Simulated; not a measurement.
MoRu$_{3}$ (space group P6_3/mmc)

```xyz
8
Lattice="5.4608 0.0000 0.0000 -2.7304 4.7292 0.0000 0.0000 0.0000 4.3274" Properties=species:S:1:pos:R:3 pbc="T T T"
Mo     2.7304     1.5764     1.0818
Mo     0.0000     3.1528     3.2455
Ru     4.0965     0.7876     3.2455
Ru    -1.3662     3.9415     1.0818
Ru     1.3662     3.9415     1.0818
Ru     1.3642     0.7876     3.2455
Ru     2.7304     3.1539     3.2455
Ru     0.0000     1.5753     1.0818
```

The slice is a (-1 1 0 0) plane (indices of the conventional cell) through the point (0.167, 0.834, 0.250) (fractional), spanned by u = [001] and v = [110] in vectors of this cell: u (4.33 Å) and v (5.46 Å, at 90° to u). It covers one period; positions are fractions (u, v).

Calculation: r2SCAN (plane waves to 500 eV, PAW, scalar-relativistic). k mesh 10×10×11. Near the nuclei the fields are pseudised (PAW); where an atom keeps semicore shells as valence, they peak there. MoRu3 is run without spin polarisation. MoRu3 was relaxed with its symmetry unable to fall. This structure of MoRu3 comes from the Materials Project and wasn't matched to a measured cell, so whether it has been observed is unchecked.

### Question
What is the ELF at the density minimum of the shortest Mo–Ru line in this plane (2.73 Å)?

### Answer
0.3.

### Question
What is the valence density on the shortest Mo–Ru line in this plane (2.73 Å), at its minimum between the atoms?

### Answer
0.37 e/Å³.

### Question
Predict the map of the electron localisation function (ELF) on the slice.

### Answer
```tsv
v \ u	0.00	0.12	0.25	0.38	0.50	0.62	0.75	0.88
0.90	0.70	0.49	0.27	0.29	0.26	0.29	0.27	0.49
0.80	0.30	0.27	0.30	0.26	0.49	0.26	0.30	0.27
0.70	0.20	0.21	0.30	0.26	0.41	0.26	0.30	0.21
0.60	0.74	0.59	0.23	0.29	0.21	0.29	0.23	0.59
0.50	x	0.74	0.19	0.37	0.31	0.37	0.19	0.74
0.40	0.74	0.59	0.23	0.29	0.21	0.29	0.23	0.59
0.30	0.20	0.21	0.30	0.26	0.41	0.26	0.30	0.21
0.20	0.30	0.27	0.30	0.26	0.49	0.26	0.30	0.27
0.10	0.70	0.49	0.27	0.29	0.26	0.29	0.27	0.49
0.00	x	0.67	0.23	0.39	0.33	0.39	0.23	0.67
```

Values: electron localisation function (ELF). Points within 0.5 Å of a nucleus are blanked (x), as the pseudised field means little there.
